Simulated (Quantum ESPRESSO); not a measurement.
```
CELL_PARAMETERS angstrom
     -2.01805     2.01805     6.79605
      2.01805    -2.01805     6.79605
      2.01805     2.01805    -6.79605
ATOMIC_POSITIONS crystal
  Mg 0.00000 0.00000 0.00000
  K  0.35580 0.35580 0.00000
  K  0.64420 0.64420 0.00000
  H  0.14820 0.14820 0.00000
  H  0.85180 0.85180 0.00000
  H  0.50000 0.00000 0.50000
  H  0.00000 0.50000 0.50000
```
The cell was made here from an entry of the Crystallography Open Database (unchecked): atoms relaxed with PBE in the measured cell (PBE without dispersion, pw.x of a modified build of Quantum ESPRESSO, symmetry kept).  Stability against distortions was not tested.

A lattice sum over point charges, one formal value an element (K +1, Mg +2, H -1), with no Sternheimer factor, costs far less than a self-consistent run. Taken along the main axis of each site's self-consistent tensor, it gives:

```csv
site,"V along that axis, point charges (a.u.)"
Mg (atom 1),-0.004
"H1 (atoms 4, 5)",0.049
"H2 (atoms 6, 7)",0.094
```

Question: How do the values of a PBE PAW density (pw.x of Quantum ESPRESSO, JTH datasets) with the all-electron reconstruction of Petrilli and co-workers compare?

Answer: 
```json
[
 {"site": "Mg", "Vzz, PAW (a.u.)": "-0.062", "PAW over point charges": "15"},
 {"site": "H1", "Vzz, PAW (a.u.)": "0.025", "PAW over point charges": "0.5"},
 {"site": "H2", "Vzz, PAW (a.u.)": "0.048", "PAW over point charges": "0.5"}
]
```
  Cores are frozen. Against all-electron runs on small test molecules, this scheme's |Vzz| missed by −3 to +1 % on H. Mg had no test against all-electron runs.
